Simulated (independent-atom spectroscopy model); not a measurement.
Simulated survey. Each area is atoms × Dirac-Hartree-Slater cross section × dipole angular factor (unpolarised light) × TPP-2M mean free path, with flat transmission and tabulated elemental binding energies, so there are no chemical shifts. The TPP-2M gap parameter is set to 0, which shortens the paths if the solid is an insulator. Listed are full shells bound by more than 14 eV, with kinetic energy above 150 eV and area above 1 % of the strongest (a doublet is listed only if both partners pass the cuts on binding and kinetic energy, and then whole if its stronger partner passes 1 %); Auger lines and the 2s levels of N, O and F are left out, and shallow levels are bands in real solids. Conditions: photon energy 1486.7 eV, 54.7° between source and analyser; density 10.501 g/cm³.

Question: Every element of the compound shows at least one peak. Which elements are present, and in what ratio?

| binding energy (eV) | relative intensity |
| --- | --- |
| 23.8 | 13.8 |
| 26.9 | 9.7 |
| 66.2 | 3.7 |
| 68.0 | 1.9 |
| 92.6 | 10.7 |
| 110.8 | 2.2 |
| 119.0 | 4.1 |
| 157.0 | 100.0 |
| 159.3 | 4.1 |
| 162.3 | 78.3 |
| 440.1 | 81.9 |
| 464.0 | 54.7 |
| 678.8 | 33.1 |
| 805.2 | 9.4 |
| 852.7 | 19.9 |
| 870.0 | 10.1 |
| 939.0 | 7.7 |
| 1008.6 | 6.1 |

In this model the signal per atom, relative to the largest, is 1.00 for the peak at 157.0, 0.598 for the peak at 852.7.

Answer: NiBi₃. Assignments: 23.8 Bi 5d5/2, 26.9 Bi 5d3/2, 66.2 Ni 3p3/2, 68.0 Ni 3p1/2, 92.6 Bi 5p3/2, 110.8 Ni 3s, 119.0 Bi 5p1/2, 157.0 Bi 4f7/2, 159.3 Bi 5s, 162.3 Bi 4f5/2, 440.1 Bi 4d5/2, 464.0 Bi 4d3/2, 678.8 Bi 4p3/2, 805.2 Bi 4p1/2, 852.7 Ni 2p3/2, 870.0 Ni 2p1/2, 939.0 Bi 4s, 1008.6 Ni 2s. Intensity over signal per atom gives Bi 100.0/1.00 ≈ 100, Ni 19.9/0.598 ≈ 33, in the ratio 3 : 1.
